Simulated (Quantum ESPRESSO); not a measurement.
## Quadrupole interaction in CaTiF$_{6}$ (changed cell)

```
CaTiF6
1.0
    2.91224     1.68139     4.78118
   -2.91224     1.68139     4.78118
    0.00000    -3.36277     4.78118
Ca Ti F
1 1 6
Direct
  0.50000   0.50000   0.50000
  0.00000   0.00000   0.00000
  0.77066   0.77066   0.22410
  0.22934   0.22934   0.77590
  0.22410   0.77066   0.77066
  0.77590   0.22934   0.22934
  0.77066   0.22410   0.77066
  0.22934   0.77590   0.22934
```
The cell was made here from a computed Materials Project entry: F3 and its equivalents moved by 0.04 Å along (0.00, 0.13, -0.99), space group kept. The parent is CaTiF6 in R-3m; whether this form has been observed was not checked. Stability against distortions was not tested. The run has no spin polarisation.

Principal values are ordered |Vxx| ≤ |Vyy| ≤ |Vzz|, η = (Vxx − Vyy)/Vzz, and C_Q = eQVzz/h is given by its size. Cores are frozen. Against all-electron runs on small test molecules, this scheme's |Vzz| missed by −6 to +4 % (−29 % in KF) on F. Ca, Ti had no test against all-electron runs. The structure is static (0 K, no zero-point motion).

Quadrupole moments taken as inputs (sizes, barn, from the tables of PySCF and pymatgen): ⁴³Ca 0.0408, ⁴⁷Ti 0.302.

Task: What do the calculations give at each independent site (field gradients by a PBE PAW density (pw.x of a modified build of Quantum ESPRESSO, JTH datasets) with the all-electron reconstruction of Petrilli and co-workers, 22.5 Ha, k-mesh 5×5×5 through Γ)?

Result: 
| site | site symmetry | Vzz (a.u.) | η_Q | ∣C_Q∣ (MHz) |
|---|---|---|---|---|
| Ca (atom 1) | -3m | 0.033 | 0.00 | 0.31 (⁴³Ca) |
| Ti (atom 2) | -3m | -0.115 | 0.00 | 8.18 (⁴⁷Ti) |
| F (atoms 3, 4, 5, 6, 7, 8) | m | 0.667 | 0.03 | – |
